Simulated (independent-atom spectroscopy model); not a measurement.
Neutron scattering length density of LaPb₃

Material: LaPb₃, density 10.695 g/cm³ (from a cell in the Crystallography Open Database). Computed from tabulated neutron scattering lengths and cross sections; absorption goes as the wavelength, and magnetic scattering is left out.

Wavelength 1 Å.

* Scattering length density: 3.09 × 10⁻⁶ Å⁻²
* Critical q: 0.0125 Å⁻¹
* Absorption coefficient: 0.0447 cm⁻¹
* Incoherent coefficient: 0.00965 cm⁻¹
* N × coherent cross section (no crystal structure): 0.355 cm⁻¹
* 1/e length, absorption and incoherent: 184 mm
* X-ray scattering length density at Cu Kα (rₑNΣf₁, Henke): 69.3 × 10⁻⁶ Å⁻²
